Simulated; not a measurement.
K3IO (anti-perovskite, Pm-3m) is relaxed with the unnamed program at the LDA level (PAW). What lattice parameters of the conventional cell result?

a = 5.134 Å.

Is it a metal or does it have a gap at this level?

A gap of 1.15 eV, direct.

The first step of the workflow began from a Materials Project structure, measured or hypothetical; the Crystallography Open Database files this formula in space group No. 221, but the cells were not matched. Its standing as an ambient phase is unchecked. The cell was relaxed with LDA under the symmetry of its start; phonons on a q-mesh show no instability. Spin–orbit coupling is left out wherever it is not named.

Potentials: the later of the program's two PAW sets.
